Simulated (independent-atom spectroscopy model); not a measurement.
Calculated for a thin film: kinematic factor at the mean atomic weight, Rutherford cross section in the laboratory frame with L'Ecuyer screening, area = atoms × cross section. Energy loss, isotope splitting and nuclear resonances are left out, resolution is ideal, and atoms about as light as the ion give no peak. Conditions: 2 MeV ⁷Li ions, scattering angle 170°.

Task: Which composition gives this spectrum?

| energy (keV) | relative intensity |
| --- | --- |
| 1518 | 5.7 |
| 1606 | 100.0 |
| 1678 | 87.5 |

In this model the signal per atom, relative to the largest, is 0.459 for the peak at 1518, 0.667 for the peak at 1606, 1.00 for the peak at 1678.

A. Tb₁₄RuI₁₂
B. Tb₁₄Ru₃I₁₁
C. Tb₇RuI₁₂
D. Tb₁₄Ru₃I₂₄

Result: C. Assignments: 1518 Ru, 1606 I, 1678 Tb. Intensity over signal per atom gives Ru 5.7/0.459 ≈ 13, I 100.0/0.667 ≈ 150, Tb 87.5/1.00 ≈ 88, in the ratio 1 : 12 : 7.
